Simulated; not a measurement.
**Question.** Each is relaxed and computed with PBEsol (plane waves, PAW). Which is the only metal?
A) MnSe, I-4m2 (Mn on 2a, Se on 2c)
B) MnS, nearly rock salt
C) MnGe, P2_13 (Mn on 4a, Ge on 4a)
D) SiGe, wurtzite

**Answer.** C, MnGe, P2_13 (Mn on 4a, Ge on 4a). MnGe: metal; MnSe: gap 1.02 eV (indirect); MnS: gap 0.34 eV (indirect); SiGe: gap 0.35 eV (indirect). Spin orders computed, not proven ground states: MnGe, P2_13 (Mn on 4a, Ge on 4a) ferromagnetic; MnSe, I-4m2 (Mn on 2a, Se on 2c) antiferromagnetic; MnS, nearly rock salt antiferromagnetic. Standing as an ambient phase not checked: MnGe, P2_13 (Mn on 4a, Ge on 4a); MnSe, I-4m2 (Mn on 2a, Se on 2c); SiGe, wurtzite. All cells were relaxed under the symmetry of their starts (and spin orders); stability against distortions was not tested throughout. Cells of antiferromagnets are given as chemical subcells. Spin–orbit coupling is left out wherever it is not named.

Potentials: the later of the program's two PAW sets.
